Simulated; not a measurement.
Total density of states per atom from r²SCAN in a plane-wave PAW code, in 0.25 eV bins, energy from the Fermi level:

(E (eV), states/eV/atom): (-6.90, 0.00); (-6.65, 0.04); (-6.40, 0.28); (-6.15, 2.16); (-5.90, 6.98); (-5.65, 5.50); (-5.40, 3.99); (-5.15, 1.58); (-4.90, 0.15); (-4.65, 0.17); (-4.40, 0.20); (-4.15, 0.23); (-3.90, 0.29); (-3.65, 0.48); (-3.40, 0.53); (-3.15, 0.58); (-2.90, 0.68); (-2.65, 0.16); (-2.40, 0.02); (-2.15, 0.18); (-1.90, 0.24); (-1.65, 0.40); (-1.40, 0.54); (-1.15, 0.76); (-0.90, 0.76); (-0.65, 0.38); (-0.40, 1.01); (-0.15, 1.52); (0.10, 1.55); (0.35, 1.45); (0.60, 1.00); (0.85, 0.70); (1.10, 0.60); (1.35, 0.56); (1.60, 0.67); (1.85, 0.99); (2.10, 1.39); (2.35, 1.59); (2.60, 1.98); (2.85, 1.16); (3.10, 0.42); (3.35, 0.16); (3.60, 0.81); (3.85, 0.60); (4.10, 0.41); (4.35, 0.35); (4.60, 0.31); (4.85, 0.30)

Q: Which of these materials gives this?
(A) ZrTa, rock salt
(B) Zr, hcp (Mg type)
(C) Zr, P6/mmm (Zr on 1a, Zr on 2d)
(D) ZrAg, rock salt

A: D, ZrAg, rock salt. Within 0.5 eV of the Fermi level: Zr 4d 82 %, Ag 4d 5 %, outside the projected shells 8 %. Projections are on Löwdin-orthogonalised atomic valence shells; empty p or d shells of many metals are not among them.

Space group Fm-3m (rock salt). The start of the workflow was typed in or built on a structure type; neither database checked (COD, Materials Project) lists it. COD files the formula under space group No. 129. Whether it is the stable phase at ambient conditions was not checked. The r²SCAN relaxation kept the symmetry of its start. At this level the phase is mechanically unstable. The run is not spin-polarised. Its formation energy is positive at this level; the cell is hypothetical. Scalar-relativistic: spin–orbit coupling is off unless named, which matters more the heavier the elements.

Potentials: the earlier of the program's two PAW sets. The files were generated under PBE; for other functionals the program regenerates the frozen cores, and for LDA and PBEsol the local potential too.
